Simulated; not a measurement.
AgI:
```
AgI
1.0
    0.00000     3.17402     3.17402
    3.17402     0.00000     3.17402
    3.17402     3.17402     0.00000
Ag I
1 1
Direct
  0.75000   0.75000   0.75000
  0.00000   0.00000   0.00000
```

Tensor components refer to the Cartesian frame of this cell.

Question: Give the high-frequency dielectric tensor and the Born effective charge tensors of the independent atoms from DFPT, LDA in a plane-wave PAW code.

Answer: 
ε∞:
```
5.93  0.00  0.00
0.00  5.93  0.00
0.00  0.00  5.93
```
Z* of atom 1 (Ag), rows: field, columns: displacement, in e:
```
1.18  0.00  0.00
0.00  1.18  0.00
0.00  0.00  1.18
```
Z* of atom 2 (I), rows: field, columns: displacement, in e:
```
-1.18   0.00   0.00
 0.00  -1.18   0.00
 0.00   0.00  -1.18
```

Space group F-43m (zinc blende). The cell was relaxed with LDA under the symmetry of its start; phonons on a q-mesh show no instability. The run is not spin-polarised. Spin–orbit coupling is left out wherever it is not named.

Potentials: the later of the program's two PAW sets.
